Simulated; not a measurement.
**Question.** WO3 in space group P2_1/c (No. 14; W on 4e, O on 4e, O on 4e, O on 4e) is relaxed with plane-wave PAW PBEsol. What lattice parameters of the conventional cell result?

**Answer.** a = 3.859 Å, b = 7.673 Å, c = 7.477 Å, β = 90.0°.

**Question.** Give the free coordinates with the occupied sites.

**Answer.** In one choice of origin and axes:

```tsv
atom	site	symmetry	x	y	z
W	4e	1	0.0473	0.7787	0.2477
O	4e	1	0.0041	0.0093	0.2682
O	4e	1	0.0002	0.7318	0.4988
O	4e	1	0.4923	0.2610	0.2499
```

**Question.** Is it a metal or does it have a gap at this level?

**Answer.** A gap of 1.40 eV, indirect.

The workflow started from a Materials Project entry (that database holds measured and hypothetical structures alike); the Crystallography Open Database files this formula in space group No. 14, but the cells were not matched. Whether it is the stable phase at ambient conditions was not checked. The cell was relaxed with PBEsol under the symmetry of its start; its stability against distortions is not shown here. No spin polarisation was allowed. No Hubbard U is applied. Scalar-relativistic: spin–orbit coupling is off unless named, which matters more the heavier the elements.

Potentials: the later of the program's two PAW sets.
